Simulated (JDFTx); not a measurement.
An input for a modified build of JDFTx (Na(1 1 -2 0), linear PCM (GLSSA13), water, 0.5 M KCl; bohr, hartree) and the course of its log:

```
lattice \
  11.8470521232 0.0000000000 0.0000000000 \
  0.0000000000 12.0737198775 0.0000000000 \
  0.0000000000 0.0000000000 47.6210983406
coords-type Lattice
ion Na 0.2500000000 0.1666666670 -0.1829747130 0
ion Na 0.7500000000 0.8333333330 -0.1829747130 0
ion Na 0.2500000000 0.6666666670 -0.1097848280 0
ion Na 0.7500000000 0.3333333330 -0.1097848280 0
ion Na 0.2500000000 0.1666666670 -0.0365949430 0
ion Na 0.7500000000 0.8333333330 -0.0365949430 0
ion Na 0.2500000000 0.6666666670 0.0365949430 0
ion Na 0.7500000000 0.3333333330 0.0365949430 0
ion Na 0.2500000000 0.1666666670 0.1097848280 0
ion Na 0.7500000000 0.8333333330 0.1097848280 0
ion Na 0.2500000000 0.6666666670 0.1829747130 0
ion Na 0.7500000000 0.3333333330 0.1829747130 0
ion-species pseudo/na_pbe_v1.5.upf
elec-cutoff 20 100
elec-ex-corr gga-PBE
coulomb-interaction Slab 001
coulomb-truncation-embed 0 0 0
kpoint-folding 4 4 1
elec-smearing Fermi 0.01
elec-n-bands 72
electronic-scf nIterations 100 energyDiffThreshold 1e-08
fluid LinearPCM
pcm-variant GLSSA13
fluid-solvent H2O
fluid-cation K+ 0.5
fluid-anion Cl- 0.5
fluid-minimize nIterations 400 knormThreshold 1e-12
wavefunction read vac.wfns
elec-initial-eigenvals vac.eigenvals
dump-name f0.$VAR
dump End State Ecomponents EigStats BandEigs Forces ElecDensity IonicPositions Fillings Kpoints Dtot FluidDebug BoundCharge FluidDensity
```

```
[one cycle in 5 is shown, and the last three; fluid-solver lines are left out]
	FillingsUpdate:  mu: -0.080639403  nElectrons: 108.000000
SCF: Cycle:  0   F: -572.082083624732036   dF: -8.900e-03   |Residual|: 1.518e-02   |deigs|: 1.177e-03
	FillingsUpdate:  mu: -0.037066721  nElectrons: 108.000000
SCF: Cycle:  5   F: -572.021204059112392   dF: +3.164e-03   |Residual|: 2.666e-02   |deigs|: 4.503e-04
	FillingsUpdate:  mu: -0.052747897  nElectrons: 108.000000
SCF: Cycle: 10   F: -572.098248905914147   dF: -5.402e-04   |Residual|: 1.141e-02   |deigs|: 1.090e-03
	FillingsUpdate:  mu: -0.050472048  nElectrons: 108.000000
SCF: Cycle: 15   F: -572.098291804790279   dF: +1.011e-03   |Residual|: 9.744e-03   |deigs|: 7.332e-03
	FillingsUpdate:  mu: -0.057927220  nElectrons: 108.000000
SCF: Cycle: 20   F: -572.100033775308930   dF: -3.674e-04   |Residual|: 5.790e-03   |deigs|: 1.185e-03
	FillingsUpdate:  mu: -0.054234375  nElectrons: 108.000000
SCF: Cycle: 25   F: -572.101762854297363   dF: -5.983e-03   |Residual|: 6.618e-03   |deigs|: 5.104e-03
	FillingsUpdate:  mu: -0.044241693  nElectrons: 108.000000
SCF: Cycle: 30   F: -572.092039163573531   dF: +1.988e-03   |Residual|: 9.608e-03   |deigs|: 2.814e-03
	FillingsUpdate:  mu: -0.049793182  nElectrons: 108.000000
SCF: Cycle: 35   F: -572.097501566076062   dF: -3.779e-03   |Residual|: 8.904e-03   |deigs|: 1.397e-03
	FillingsUpdate:  mu: -0.050815078  nElectrons: 108.000000
SCF: Cycle: 40   F: -572.097459966132305   dF: -7.052e-04   |Residual|: 9.585e-03   |deigs|: 3.850e-04
	FillingsUpdate:  mu: -0.050722339  nElectrons: 108.000000
SCF: Cycle: 45   F: -572.095585497568777   dF: +4.367e-03   |Residual|: 1.170e-02   |deigs|: 4.058e-03
	FillingsUpdate:  mu: -0.054030504  nElectrons: 108.000000
SCF: Cycle: 50   F: -572.008564861039986   dF: +6.104e-02   |Residual|: 3.246e-02   |deigs|: 5.105e-03
	FillingsUpdate:  mu: -0.056661373  nElectrons: 108.000000
SCF: Cycle: 55   F: -572.101730490952377   dF: -1.041e-04   |Residual|: 5.857e-03   |deigs|: 8.610e-04
	FillingsUpdate:  mu: -0.046248831  nElectrons: 108.000000
SCF: Cycle: 60   F: -572.094828975654195   dF: +6.398e-04   |Residual|: 7.723e-03   |deigs|: 7.034e-04
	FillingsUpdate:  mu: -0.048210565  nElectrons: 108.000000
SCF: Cycle: 65   F: -572.099015924325386   dF: +4.957e-04   |Residual|: 7.386e-03   |deigs|: 8.146e-04
	FillingsUpdate:  mu: -0.051912533  nElectrons: 108.000000
SCF: Cycle: 70   F: -572.082491091518705   dF: +1.659e-02   |Residual|: 1.642e-02   |deigs|: 4.374e-03
	FillingsUpdate:  mu: -0.053732334  nElectrons: 108.000000
SCF: Cycle: 75   F: -572.081872215140720   dF: -7.128e-04   |Residual|: 1.688e-02   |deigs|: 2.077e-04
	FillingsUpdate:  mu: -0.048894438  nElectrons: 108.000000
SCF: Cycle: 80   F: -572.096479988700821   dF: +1.380e-03   |Residual|: 7.027e-03   |deigs|: 1.538e-03
	FillingsUpdate:  mu: -0.057437277  nElectrons: 108.000000
SCF: Cycle: 85   F: -572.104718407359201   dF: -3.915e-03   |Residual|: 6.813e-03   |deigs|: 3.253e-03
	FillingsUpdate:  mu: -0.058157377  nElectrons: 108.000000
SCF: Cycle: 90   F: -572.105686081708654   dF: -1.960e-02   |Residual|: 8.229e-03   |deigs|: 8.796e-03
	FillingsUpdate:  mu: -0.057884073  nElectrons: 108.000000
SCF: Cycle: 95   F: -572.103152946281625   dF: +1.624e-03   |Residual|: 5.530e-03   |deigs|: 3.641e-03
	FillingsUpdate:  mu: -0.060095944  nElectrons: 108.000000
SCF: Cycle: 97   F: -572.105335644238949   dF: -3.689e-03   |Residual|: 5.828e-03   |deigs|: 4.338e-03
	FillingsUpdate:  mu: -0.060773158  nElectrons: 108.000000
SCF: Cycle: 98   F: -572.106257935907138   dF: -9.223e-04   |Residual|: 5.803e-03   |deigs|: 1.222e-03
	FillingsUpdate:  mu: -0.065731913  nElectrons: 108.000000
SCF: Cycle: 99   F: -572.106544610200672   dF: -2.867e-04   |Residual|: 7.325e-03   |deigs|: 5.394e-03
SCF: None of the convergence criteria satisfied after 100 iterations.
IonicMinimize: Iter:   0  F: -572.106544610200672  |grad|_K:  0.000e+00
IonicMinimize: Converged (|grad|_K<1.000000e-04).
```

This run gave no converged result. The electronic loop ended without meeting its threshold, so the last energy, levels and forces aren't results.
